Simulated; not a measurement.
Nb:
```xyz
1
Lattice="2.3469 1.3550 0.9181 -2.3469 1.3550 0.9181 0.0000 -2.7099 0.9181" Properties=species:S:1:pos:R:3 pbc="T T T"
Nb     0.0000     0.0000     0.0000
```

Relaxed with PBEsol. Special points in fractions of this cell's reciprocal vectors: Γ (0.000, 0.000, 0.000); L (0.500, 0.000, 0.000); T (0.500, -0.500, 0.500); P0 (0.243, -0.757, 0.243); P2 (0.243, 0.243, 0.243); F (0.500, -0.500, 0.000).

Task: List the band energies nearest the Fermi level at these points for PBEsol with spin–orbit coupling in a plane-wave PAW code.

Result: In eV from the Fermi level; about four levels below and three above (degenerate sets whole), none deeper than 8.9 eV; points with the same levels are listed once.

| k | below | above |
|---|---|---|
| Γ | -6.00 -6.00 -0.09 -0.09 | 0.46 0.46 0.56 0.56 |
| L | -3.89 -3.89 -1.72 -1.72 | 2.63 2.63 3.24 3.24 |
| T | -3.93 -3.93 -3.92 -3.92 | 5.49 5.49 5.60 5.60 |
| P0 | -1.24 -1.24 -0.74 -0.74 | 4.19 4.19 4.21 4.21 |
| F | -3.86 -3.86 -1.84 -1.84 | 2.18 2.18 3.58 3.58 |

Space group R-3m (nearly bcc (W type)). The cell lies within 0.15 Å of space group Im-3m (bcc (W type)), so the lower symmetry may be a remainder of the relaxation. The cell was relaxed with PBEsol under the symmetry of its start. No spin polarisation was allowed.

Potentials: the earlier of the program's two PAW sets. The files were generated under PBE; for other functionals the program regenerates the frozen cores, and for LDA and PBEsol the local potential too.
